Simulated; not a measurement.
**Sn2GeSe2: balancing the decomposition**

Method: DFT PBE, scalar-relativistic, plane waves, PAW. All cells share a 420 eV cutoff and Γ-centred k meshes spaced at most about 0.3 Å⁻¹ (about 0.25 or finer for metals, 2π included). No spin polarisation.

Energies over the elements count from the elements' standard structures at the same level, with no fitted energy shifts. The references include grey tin.

All energies are static (0 K, no zero-point motion). No dispersion correction is applied, so the spacing and binding between layers, chains or molecules are poorly described (SnSe Pnma). The reference form of Se is held partly by dispersion forces, which this level lacks.

A trial structure of Sn2GeSe2 (reached from: HoGe2Rh2 type (I4/mmm); relaxed: space group I4/mmm (No. 139), a = 5.698 Å, c = 8.599 Å) has a formation energy of 0.060 eV/atom. At its composition the lowest mixture among the elements and 8 reference phases computed alike (others may be missing) consists of these:

```json
{"phase": "Ge (solid)", "source": "element", "ΔE_f (eV/atom)": "-0.003"}
{"phase": "SnSe (Pnma)", "source": "Materials Project", "ΔE_f (eV/atom)": "-0.438"}
```

The lowest database cell of Ge (-0.003) lies slightly below the reference, hence the non-zero entry.

Problem. Write the balanced decomposition and find its energy per atom, per formula unit and per mole of formula units.

Solution. Balancing Sn, Ge and Se gives Sn2GeSe2 → Ge + 2 SnSe. The left side holds 5 atoms, and the products take 1/5 (Ge) and 4/5 (SnSe) of them. The mixture therefore lies at 1/5 × (-0.003) + 4/5 × (-0.438) = -0.351 eV/atom. The reaction energy is -0.351 − (0.060) = -0.411 eV/atom. Times 5 atoms that is -2.055 eV per Sn2GeSe2, and times 96.485 it is -198 kJ per mole of Sn2GeSe2. Decomposition is downhill, so the trial structure is unstable against this mixture.
